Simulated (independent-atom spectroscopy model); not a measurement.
**X-ray reflectivity of Co / TiO₂ / GaN / Ag / MgO**

Model calculation of the specular X-ray reflectivity by Parratt recursion with Névot-Croce roughness and Henke factors; no beam divergence or background; θ is the grazing angle of incidence, not 2θ. Photon energy 8047.8 eV; layers from the top.

```tsv
layer	density (g/cm³)	thickness (nm)	roughness of its top (nm)
Co	8.32	12.3	0.66
TiO₂	4.05	5.17	0.21
GaN	5.78	43.6	0.45
Ag	9.45	11.8	0.48
MgO	3.58	substrate	0.88
```

```
θ (°)  log₁₀ R
 0.06    -0.02
 0.07    -0.02
 0.08    -0.03
 0.09    -0.03
  0.1    -0.03
 0.11    -0.04
 0.12    -0.04
 0.13    -0.05
 0.14    -0.05
 0.15    -0.05
 0.16    -0.06
 0.17    -0.06
 0.18    -0.07
 0.19    -0.07
  0.2    -0.08
 0.21    -0.08
 0.22    -0.09
 0.23    -0.10
 0.24    -0.10
 0.25    -0.11
 0.26    -0.12
 0.27    -0.13
 0.28    -0.14
 0.29    -0.15
  0.3    -0.17
 0.31    -0.19
 0.32    -0.22
 0.33    -0.30
 0.34    -0.27
 0.35    -0.39
 0.36    -0.27
 0.37    -0.33
 0.38    -0.52
 0.39    -0.43
  0.4    -0.36
 0.41    -0.48
 0.42    -0.80
 0.43    -0.81
 0.44    -0.58
 0.45    -0.67
 0.46    -1.03
 0.47    -1.66
 0.48    -1.27
 0.49    -1.13
  0.5    -1.38
 0.51    -2.14
 0.52    -2.36
 0.53    -1.86
 0.54    -1.83
 0.55    -1.91
 0.56    -1.85
 0.57    -1.81
 0.58    -1.89
 0.59    -1.86
  0.6    -1.62
 0.61    -1.46
 0.62    -1.48
 0.63    -1.71
 0.64    -2.13
 0.65    -2.01
```

The reflectivity stays below one half from 0.37° on. Away from its ends the grid shows 9 minima deeper than 0.02 in log₁₀ R, and log₁₀ R is -2.0 at 0.65°.
